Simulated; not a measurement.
Q: Each is relaxed and computed with DFT-r²SCAN with PAW potentials. Which is the only one with a gap?
(A) SiGe, R-3m (Ge on 3a, Si on 3b)
(B) Si3Ge, P-4m2 (Si on 2g, Si on 1a, Ge on 1c)
(C) SiNi, Pnma (Si on 4c, Ni on 4c)
(D) SiSnGeC, Pmm2 (C on 1a, Si on 1c, Ge on 1d, Sn on 1b)

A: B, Si3Ge, P-4m2 (Si on 2g, Si on 1a, Ge on 1c). Si3Ge: gap 0.56 eV (indirect); SiSnGeC: metal; SiGe: metal; SiNi: metal. Typed or built starts, not in the databases checked: Si3Ge, P-4m2 (Si on 2g, Si on 1a, Ge on 1c); SiSnGeC, Pmm2 (C on 1a, Si on 1c, Ge on 1d, Sn on 1b); SiGe, R-3m (Ge on 3a, Si on 3b). All cells were relaxed under the symmetry of their starts (and spin orders); stability against distortions was not tested throughout. Rows with no word on spin ran without spin polarisation. Spin–orbit coupling is left out wherever it is not named.

Potentials: the earlier of the program's two PAW sets. The files were generated under PBE; for other functionals the program regenerates the frozen cores, and for LDA and PBEsol the local potential too.
